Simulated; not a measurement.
GaBi (rock salt, space group No. 225) at seven volumes, DFT-PBE with PAW potentials, shape and atoms relaxed at each. One row is withheld.

| V (Å³/atom) | P (GPa) |
|---|---|
| 24.548 | 5.63 |
| 25.357 | 3.42 |
| 26.167 | ? |
| 26.976 | 0.00 |
| 27.785 | -1.31 |
| 28.594 | -2.41 |
| 29.404 | -3.33 |

### Question
Fit the shown pressures and predict the withheld one.

### Answer
P = (3/2)B₀(x^(7/2) − x^(5/2))[1 + (3/4)(B′ − 4)(x − 1)] with x = (V₀/V)^(2/3). Least squares on the six rows gives V₀ = 26.976 Å³/atom, B₀ = 47.6 GPa, B′ = 4.81. At V = 26.167, x = 1.0205 and P = 1.56 GPa. The run itself gave 1.56 GPa.

Space group Fm-3m (rock salt). A made-up cell: these elements were put on the sites of a structure type; neither database checked (COD, Materials Project) lists it. Its standing as an ambient phase is unchecked. The cell was built on the rhombohedral α-GeTe type and came out of the PBE relaxation as rock salt within the run's tolerance; its stability against other distortions is not shown here. Spin–orbit coupling is left out wherever it is not named.

Potentials: the later of the program's two PAW sets.
